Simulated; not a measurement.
**PaF₂ (fluorite structure)**

Method: PBEsol, scalar-relativistic; collinear spin; PAW, 420 eV, Γ-centred 10×10×10 mesh, 0.05 eV Gaussian smearing. The datasets are the program's generated set soft_2.

```xyz
3
Lattice="0.0000 2.8426 2.8426 2.8426 0.0000 2.8426 2.8426 2.8426 0.0000" Properties=species:S:1:pos:R:3 pbc="T T T"
Pa    0.0000    0.0000    0.0000
F     1.4213    1.4213    1.4213
F     4.2639    4.2639    4.2639
```

This is a trial structure made by placing the elements on a prototype's sites, so it needn't be the stable form.

Magnetic state: ferromagnetic, site spin moments Pa 0.93 μB.

The cell is relaxed to zero pressure at this level.

The cell has space group Fm-3m (read at 0.01 Å). In it the stress is 0.00, 0.00, 0.00, 0.00, 0.00, 0.00 GPa and the largest force component 0.000 eV/Å. Each change below starts from this cell, without further relaxation. Stress is in GPa, positive in compression, in the order xx, yy, zz, yz, xz, xy; energies are counted from the cell above and are free energies with the smearing's entropy, which match forces and stress in a metal.

Q: What happens when atom 1 (Pa) is moved by 0.08 Å along y?

A: The energy changes by 10.1 meV per cell, and the force on it along the shift is -0.244 eV/Å (−F/u = 3.05 eV/Å²). Stress: 0.39, 0.23, 0.39, 0.00, 0.00, 0.00. Spin moments: Pa 0.90 μB.
```
atom  Fx (eV/Å)      Fy     Fz
 Pa1      0.000  -0.244  0.000
  F2      0.000   0.122  0.000
  F3      0.000   0.122  0.000
```
In a harmonic crystal the energy would rise by −½F·u = ½ × 3.05 × 0.08² eV = 9.8 meV, close to the run's value; the rest is anharmonic or numerical.

Q: What stress follows from an engineering strain of 3 % in xy, atoms carried along?

A: 0.14, 0.14, 0.19, 0.00, 0.00, -2.21 GPa; the energy changes by 9.5 meV per cell.
```
atom  Fx (eV/Å)     Fy      Fz
 Pa1      0.000  0.000   0.000
  F2      0.000  0.000  -0.141
  F3      0.000  0.000   0.141
```
The change of the stress over the strain gives a clamped-atom stiffness of about 74 GPa for this component.
In a harmonic crystal the energy would rise by V(½Cε² − σ₀ε), with σ₀ the stress of the unstrained cell, = 9.5 meV, which matches.

Semilocal functionals without a Hubbard U often give a metal, as here, for f-electron compounds that are insulators. These numbers lack spin–orbit coupling. Site moments are of spin, integrated over atomic spheres. No antiparallel order was tried.

Time and hardware: 3 timed runs behind this (inputs of 3 atoms) needed 2 to 5.2 s of wall time each, on 4 threads of AMD EPYC 9R45 (Zen 5). Launch command: `dft run input.yaml --threads 4 --pin off --max-ram 4096MiB --backend cpu --events-out ev --progress --plain --runs-dir out`. The hosts were shared with other jobs. The program was a development build.
